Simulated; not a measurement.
A run. Input:

Input:
```yaml
crystal:
  lattice:
    - [3.5099999276, 0.0, 0.0]
    - [-1.7549999638, 3.0397491046, 0.0]
    - [0.0, 0.0, 5.56335]
  atoms:
    - { symbol: Lu, position: [0.3333333333, 0.6666666667, 0.75] }
    - { symbol: Lu, position: [0.6666666667, 0.3333333333, 0.25] }
kpoints:
  mp_grid: { grid: [11, 11, 6] }
basis: { xc_grid: 2 }
hamiltonian:
  xc: lda
  pseudopotentials: { paw: { folder: ./paw }, kind: paw }
scf:
  occupations: { method: gaussian, width: 0.1 }
relax:
  f_tol: 0.02
  max_steps: 150
  cell: {}
output: { eigenvalues: true }
```

Output (shortened):

```
Pseudopotential: Lu, paw, valence charge 25
Functional definition: SPW92
Crystal: 2 atoms, lattice volume = 59.358 Å³
Basis set: ecut = 420 eV, 1141 PW (Γ), exchange–correlation on 48×48×80 points (8 copies of the dense FFT grid, shifted against one another)
Bands: 31, of which v1, the nominal top of the filled ones, is band 25 counted from 1 (24 counted from 0)
Symmetry: 24 space group operations
Space group: P63/mmc (ITA 194), of the structure as read, at distance tolerance 3.9e-5 Å
k-points: 64 of 726
SCF iter   1: F=—  HF=-28986.893215 eV  |F-HF|=—  |Δ(HF+E_count)|=         —  Δρ=1.44e-2  dr2=1.87e-1  ethr=3.10e-3  ⟨swp⟩=5.2  Hψ=8455  notcnv=0
preconditioner: auto → Kerker (q_TF=auto, 2.651 Å⁻¹)
SCF iter   2: F=—  HF=-28986.852481 eV  |F-HF|=—  |Δ(HF+E_count)|=   4.07e-2  Δρ=1.01e-2  dr2=9.17e-2  ethr=3.74e-4  ⟨swp⟩=2.9  Hψ=4488  notcnv=0  defer=55
SCF iter   3: F=—  HF=-28986.835285 eV  |F-HF|=—  |Δ(HF+E_count)|=   1.72e-2  Δρ=5.25e-3  dr2=8.68e-3  ethr=1.83e-4  ⟨swp⟩=3.1  Hψ=4061  notcnv=0  defer=60
SCF iter   4: F=—  HF=-28986.830965 eV  |F-HF|=—  |Δ(HF+E_count)|=   4.32e-3  Δρ=1.15e-3  dr2=8.31e-4  ethr=1.74e-5  ⟨swp⟩=3.5  Hψ=5398  notcnv=0  defer=69
SCF iter   5: F=—  HF=-28986.830107 eV  |F-HF|=—  |Δ(HF+E_count)|=   8.58e-4  Δρ=7.06e-4  dr2=3.67e-4  ethr=1.66e-6  ⟨swp⟩=2.0  Hψ=3034  notcnv=0  defer=69
SCF iter   6: F=—  HF=-28986.829559 eV  |F-HF|=—  |Δ(HF+E_count)|=   5.48e-4  Δρ=1.95e-4  dr2=2.55e-5  ethr=7.34e-7  ⟨swp⟩=3.4  Hψ=4624  notcnv=0  defer=69
SCF iter   7: F=—  HF=-28986.829550 eV  |F-HF|=—  |Δ(HF+E_count)|=   9.07e-6  Δρ=3.51e-5  dr2=7.30e-7  ethr=5.09e-8  ⟨swp⟩=2.8  Hψ=4356  notcnv=0  defer=69
SCF iter   8: F=-28986.829550 eV  HF=-28986.829550 eV  |F-HF|=1.01e-8  |Δ(HF+E_count)|=  9.68e-10  Δρ=9.04e-6  dr2=4.23e-8  ethr=2.00e-10  ⟨swp⟩=14.2  Hψ=14415  notcnv=0
SCF 1 converged in 8 iterations: F = -28986.829550 eV  dr2 = 4.23e-8
relax step   1: F+E_penalty+E_count = -28986.82954994 eV  Δ(F+E_penalty+E_count) = +0.000e0 eV  max|allowed force component| = 2.544e-17 eV/Å  Δτ_max = 0.0000 Å  P = -5.896 GPa  Ω = 59.358 Å³  (8 SCF iters, dr2 threshold 1.00e-7 eV, accepted)
Crystal: 2 atoms, lattice volume = 52.504 Å³
Basis set: ecut = 420 eV, 1049 PW (Γ), exchange–correlation on 48×48×80 points (8 copies of the dense FFT grid, shifted against one another)
iter 1 solved again at ethr=5.28e-6 eV; its pass at ethr=3.10e-3 eV (dr2=2.64e-3 eV) is discarded
SCF iter   1: F=—  HF=-28986.988755 eV  |F-HF|=—  |Δ(HF+E_count)|=         —  Δρ=4.52e-3  dr2=5.53e-3  ethr=5.28e-6  ⟨swp⟩=3.8  Hψ=18050  notcnv=0
preconditioner: auto → Kerker (q_TF=auto, 2.706 Å⁻¹)
SCF iter   2: F=—  HF=-28986.987051 eV  |F-HF|=—  |Δ(HF+E_count)|=   1.70e-3  Δρ=8.26e-4  dr2=2.11e-4  ethr=3.10e-6  ⟨swp⟩=4.2  Hψ=5797  notcnv=0
SCF iter   3: F=—  HF=-28986.985933 eV  |F-HF|=—  |Δ(HF+E_count)|=   1.12e-3  Δρ=1.32e-3  dr2=4.76e-4  ethr=1.18e-7  ⟨swp⟩=4.0  Hψ=6374  notcnv=0  defer=2
SCF iter   4: F=—  HF=-28986.985733 eV  |F-HF|=—  |Δ(HF+E_count)|=   2.00e-4  Δρ=2.36e-4  dr2=2.05e-5  ethr=1.18e-7  ⟨swp⟩=3.1  Hψ=4461  notcnv=0  defer=2
SCF iter   5: F=—  HF=-28986.985753 eV  |F-HF|=—  |Δ(HF+E_count)|=   2.04e-5  Δρ=6.56e-5  dr2=1.85e-6  ethr=1.15e-8  ⟨swp⟩=3.0  Hψ=5072  notcnv=0  defer=2
SCF iter   6: F=—  HF=-28986.985753 eV  |F-HF|=—  |Δ(HF+E_count)|=   1.52e-7  Δρ=1.94e-5  dr2=1.60e-7  ethr=1.12e-10  ⟨swp⟩=10.7  Hψ=15883  notcnv=0
SCF iter   7: F=-28986.985753 eV  HF=-28986.985753 eV  |F-HF|=1.03e-8  |Δ(HF+E_count)|=   3.18e-8  Δρ=3.36e-6  dr2=6.85e-9  ethr=8.99e-11  ⟨swp⟩=6.0  Hψ=9740  notcnv=0
SCF 2 converged in 7 iterations: F = -28986.985753 eV  dr2 = 6.85e-9
relax step   2: F+E_penalty+E_count = -28986.98575336 eV  Δ(F+E_penalty+E_count) = -1.562e-1 eV  max|allowed force component| = 1.295e-16 eV/Å  Δτ_max = 0.0000 Å  P = -0.651 GPa  Ω = 52.504 Å³  energy of the carried Pulay correction = +2.074e-3 eV  (7 SCF …
Crystal: 2 atoms, lattice volume = 51.719 Å³
Basis set: ecut = 420 eV, 1013 PW (Γ), exchange–correlation on 48×48×80 points (8 copies of the dense FFT grid, shifted against one another)
iter 1 solved again at ethr=2.08e-7 eV; its pass at ethr=3.10e-3 eV (dr2=1.04e-4 eV) is discarded
SCF iter   1: F=—  HF=-28986.988574 eV  |F-HF|=—  |Δ(HF+E_count)|=         —  Δρ=8.31e-4  dr2=2.02e-4  ethr=2.08e-7  ⟨swp⟩=4.4  Hψ=17074  notcnv=0
preconditioner: auto → Kerker (q_TF=auto, 2.713 Å⁻¹)
SCF iter   2: F=—  HF=-28986.988522 eV  |F-HF|=—  |Δ(HF+E_count)|=   5.13e-5  Δρ=2.71e-4  dr2=2.12e-5  ethr=2.08e-7  ⟨swp⟩=3.0  Hψ=4506  notcnv=0
SCF iter   3: F=—  HF=-28986.988493 eV  |F-HF|=—  |Δ(HF+E_count)|=   2.94e-5  Δρ=2.90e-4  dr2=2.74e-5  ethr=3.14e-8  ⟨swp⟩=4.2  Hψ=6029  notcnv=0
SCF iter   4: F=—  HF=-28986.988485 eV  |F-HF|=—  |Δ(HF+E_count)|=   8.15e-6  Δρ=8.56e-5  dr2=3.05e-6  ethr=3.14e-8  ⟨swp⟩=2.4  Hψ=3799  notcnv=0
SCF iter   5: F=—  HF=-28986.988485 eV  |F-HF|=—  |Δ(HF+E_count)|=   1.77e-7  Δρ=4.51e-5  dr2=5.11e-7  ethr=4.50e-9  ⟨swp⟩=3.2  Hψ=4242  notcnv=0
SCF iter   6: F=-28986.988484 eV  HF=-28986.988484 eV  |F-HF|=5.82e-10  |Δ(HF+E_count)|=   1.52e-7  Δρ=7.93e-6  dr2=1.46e-8  ethr=2.95e-10  ⟨swp⟩=9.9  Hψ=13891  notcnv=0
SCF 3 converged in 6 iterations: F = -28986.988484 eV  dr2 = 1.46e-8
relax step   3: F+E_penalty+E_count = -28986.98848446 eV  Δ(F+E_penalty+E_count) = -2.731e-3 eV  max|allowed force component| = 8.789e-17 eV/Å  Δτ_max = 0.0000 Å  P = +0.141 GPa  Ω = 51.719 Å³  energy of the carried Pulay correction = +2.331e-3 eV  (6 SCF …
Crystal: 2 atoms, lattice volume = 51.844 Å³
iter 1 solved again at ethr=6.24e-9 eV; its pass at ethr=3.10e-3 eV (dr2=3.12e-6 eV) is discarded
SCF iter   1: F=—  HF=-28986.988515 eV  |F-HF|=—  |Δ(HF+E_count)|=         —  Δρ=1.10e-4  dr2=3.92e-6  ethr=6.24e-9  ⟨swp⟩=5.4  Hψ=16053  notcnv=0
preconditioner: auto → Kerker (q_TF=auto, 2.712 Å⁻¹)
SCF iter   2: F=—  HF=-28986.988515 eV  |F-HF|=—  |Δ(HF+E_count)|=   2.66e-7  Δρ=2.04e-5  dr2=1.55e-7  ethr=6.24e-9  ⟨swp⟩=3.0  Hψ=4608  notcnv=0
SCF iter   3: F=—  HF=-28986.988514 eV  |F-HF|=—  |Δ(HF+E_count)|=   6.97e-7  Δρ=3.27e-5  dr2=4.04e-7  ethr=1.55e-10  ⟨swp⟩=11.3  Hψ=14977  notcnv=0
SCF iter   4: F=-28986.988514 eV  HF=-28986.988514 eV  |F-HF|=3.44e-9  |Δ(HF+E_count)|=   1.49e-7  Δρ=7.00e-6  dr2=2.77e-8  ethr=1.55e-10  ⟨swp⟩=6.1  Hψ=13033  notcnv=0
SCF 4 converged in 4 iterations: F = -28986.988514 eV  dr2 = 2.77e-8
relax step   4: F+E_penalty+E_count = -28986.98851373 eV  Δ(F+E_penalty+E_count) = -2.928e-5 eV  max|allowed force component| = 1.133e-16 eV/Å  Δτ_max = 0.0000 Å  P = +0.004 GPa  Ω = 51.844 Å³  energy of the carried Pulay correction = +2.291e-3 eV  (4 SCF …
Crystal: 2 atoms, lattice volume = 51.844 Å³
Basis set: ecut = 420 eV, 1013 PW (Γ), exchange–correlation on 48×48×72 points (8 copies of the dense FFT grid, shifted against one another)
iter 1 solved again at ethr=2.15e-8 eV; its pass at ethr=3.10e-3 eV (dr2=1.08e-5 eV) is discarded
SCF iter   1: F=—  HF=-28986.986892 eV  |F-HF|=—  |Δ(HF+E_count)|=         —  Δρ=1.23e-4  dr2=1.18e-6  ethr=2.15e-8  ⟨swp⟩=6.8  Hψ=20075  notcnv=0
preconditioner: auto → Kerker (q_TF=auto, 2.712 Å⁻¹)
SCF iter   2: F=—  HF=-28986.986894 eV  |F-HF|=—  |Δ(HF+E_count)|=   2.29e-6  Δρ=9.86e-5  dr2=2.42e-6  ethr=2.35e-9  ⟨swp⟩=4.0  Hψ=5841  notcnv=0
SCF iter   3: F=—  HF=-28986.986893 eV  |F-HF|=—  |Δ(HF+E_count)|=   6.60e-7  Δρ=5.10e-5  dr2=3.88e-7  ethr=2.35e-9  ⟨swp⟩=3.2  Hψ=4470  notcnv=0
SCF iter   4: F=—  HF=-28986.986893 eV  |F-HF|=—  |Δ(HF+E_count)|=   5.41e-8  Δρ=1.18e-5  dr2=2.57e-8  ethr=7.77e-10  ⟨swp⟩=2.5  Hψ=3756  notcnv=0
SCF iter   5: F=—  HF=-28986.986893 eV  |F-HF|=—  |Δ(HF+E_count)|=   3.62e-9  Δρ=2.39e-6  dr2=7.23e-10  ethr=5.13e-11  ⟨swp⟩=3.2  Hψ=4298  notcnv=0
SCF iter   6: F=—  HF=-28986.986893 eV  |F-HF|=—  |Δ(HF+E_count)|=  9.60e-10  Δρ=7.62e-7  dr2=8.54e-11  ethr=1.45e-12  ⟨swp⟩=3.1  Hψ=4702  notcnv=0
SCF iter   7: F=-28986.986893 eV  HF=-28986.986893 eV  |F-HF|=1.46e-11  |Δ(HF+E_count)|=  7.28e-12  Δρ=1.76e-7  dr2=8.90e-12  ethr=1.00e-12  ⟨swp⟩=10.0  Hψ=15542  notcnv=0
SCF 5 converged in 7 iterations: F = -28986.986893 eV  dr2 = 8.90e-12
relax step   5: F+E_penalty+E_count = -28986.98689335 eV  Δ(F+E_penalty+E_count) = +1.620e-3 eV  max|allowed force component| = 1.110e-16 eV/Å  Δτ_max = 0.0000 Å  P = -0.023 GPa  Ω = 51.844 Å³  stress off target by 3.00e-2 GPa  SCF on the basis re-selected at …
basis re-selected at this cell: Δ(F+E_penalty+E_count) = +1.620e-3 eV, ΔP = -0.027 GPa vs the last step
the relaxation is at rest under the 24 symmetry operations that the run kept from its start: a minimum is not shown …
SCF converged after 7 iterations
Free energy (F): -28986.986893 eV
Harris-Foulkes:  -28986.986893 eV  (|F-HF|=1.46e-11)
Internal energy: -28986.976267 eV  (E = F + TS)
E sigma→0 (E₀):  -28986.981580 eV
Entropy (-TS):   -0.010626 eV (-5.313 meV/atom)
Fermi energy:    15.264111 eV
--- Per-component energies (eV) ---
  E_band       = 77.234216
  E_kinetic    = 839.952649
  E_local      = -13137.273494  (includes V_loc(G=0)·N_el)
  E_nonlocal   = 1382.041055
  E_hartree    = 5477.548858
  E_xc         = -412.755817
  E_vxc        = -505.387470  (∫ρ·V_xc dr)
  E_paw        = -14362.102218  (= ΣΔE_a)
  E_vpaw       = 542.803778  (= ΣTr[D̂ρ^β])
  E_aug_tail   = -0.000036  (compensation charges beyond the density's cutoff)
  E_ewald      = -8779.023804
  E_core_change = 4.636540  (= ΣΔE_core)
  E_smearing   = -0.010626  (= −TS)
  E_closure    =  0.000000  (closes the sum)
  Σ components = -28986.986893   (vs F -28986.986893, Δ=0.00e0)
  [band-id]    e_kinetic+e_local+e_nonlocal+2·e_hartree+e_vxc+e_vpaw+e_augmentation_tail = 77.234199   (vs E_band 77.234216, Δ=-1.77e-5)
--- Forces (eV/Å), atoms counted from 1 ---
  atom   1  Lu     0.00000000     0.00000000     0.00000000
  atom   2  Lu     0.00000000     0.00000000     0.00000000
  max |Σ_I F_I| component: 3.70e-17 eV/Å
--- Stress (GPa, compression-positive) ---
       -0.019557       0.000000       0.000000
        0.000000      -0.019557       0.000000
        0.000000       0.000000      -0.030013
  P = ⅓ Tr σ = -0.0230 GPa (-0.230 kbar)
--- Band table (eV; the first three rows and the last of 64) ---
  k-point 0: bands = ["-40.6780", "-40.6138", "-11.7938", "-11.1572", "-11.1572", "-11.0268", "-11.0268", "-10.9676", "8.9556", "10.4467", "10.4602", "10.4720", "10.5006", "10.5006", "10.5089", "10.5089", "10.5242", "10.5242", "10.5369", "10.5680", "10.5680", …
  k-point 1: bands = ["-40.6737", "-40.6181", "-11.7422", "-11.1485", "-11.1485", "-11.0356", "-11.0356", "-11.0272", "9.1954", "10.4392", "10.4650", "10.4735", "10.4851", "10.4851", "10.5110", "10.5110", "10.5310", "10.5310", "10.5352", "10.5772", "10.5772", …
  k-point 2: bands = ["-40.6620", "-40.6299", "-11.5989", "-11.1866", "-11.1248", "-11.1248", "-11.0597", "-11.0597", "9.8705", "10.4355", "10.4505", "10.4760", "10.4760", "10.4911", "10.4911", "10.4939", "10.5278", "10.5577", "10.5577", "10.5847", "10.5847", …
  k-point 63: bands = ["-40.6165", "-40.6165", "-11.6347", "-11.6347", "-11.4049", "-11.4049", "-11.1065", "-11.1065", "10.4922", "10.4922", "10.4961", "10.4961", "10.5045", "10.5045", "10.5106", "10.5106", "10.5298", "10.5298", "10.5388", "10.5388", …
--- Relaxed structure (4 steps of the walk, 4 accepted, 1 SCFs on fresh bases) ---
  F+E_penalty+E_count = -28986.98689335 eV   max|allowed force component| = 1.110e-16 eV/Å   (the final SCF, on the basis selected at the relaxed cell)
  cell:  # Å, volume = 51.8436 Å³
    - [3.3839310751753056, 0.0, 0.0]
    - [-1.6919655375876528, 2.930570275757404, 0.0]
    - [0.0, 0.0, 5.2278348586500965]
  atoms:
    - { symbol: Lu, position: [0.3333333333333333, 0.6666666666666666, 0.7499999999999999] }
    - { symbol: Lu, position: [0.6666666666666666, 0.3333333333333333, 0.24999999999999997] }
```

Cost: about 40 core-seconds (a rough figure) on shared cores.

Space group P6_3/mmc (hcp (Mg type)). The LDA relaxation kept the symmetry of its start. Scalar-relativistic: spin–orbit coupling is off unless named, which matters more the heavier the elements.

Potentials: the earlier of the program's two PAW sets. The files were generated under PBE; for other functionals the program regenerates the frozen cores, and for LDA and PBEsol the local potential too.

The program is a plane-wave DFT code.
